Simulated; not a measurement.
Cd(GaTe$_{2}$)$_{2}$, in the lowest among the structures calculated here: I-4 (No. 82), tI14; a = b = 6.105 Å, c = 11.788 Å, α = β = γ = 90.00°; Cd 2a (0.000, 0.000, 0.000); Ga 2c (0.000, 0.500, 0.250); Ga 2b (0.000, 0.000, 0.500); Te 8g (0.279, 0.247, 0.140). Calculation: PBEsol (plane waves to 420 eV, PAW, scalar-relativistic). Element references, the lowest calculated here: Te (P3₁21), Ga (Cmce), Cd (P6₃/mmc).

### Question
Give the formation energy of this I-4 form of Cd(GaTe2)2 from the elements at the level PBEsol.

### Answer
-0.33 eV/atom.

Static energies, no anion corrections, no zero-point energy. Values are rounded to 0.01 eV/atom. Spin-orbit coupling is missing from these energies, which matters for elements this heavy. The compounds carry no spin polarisation.
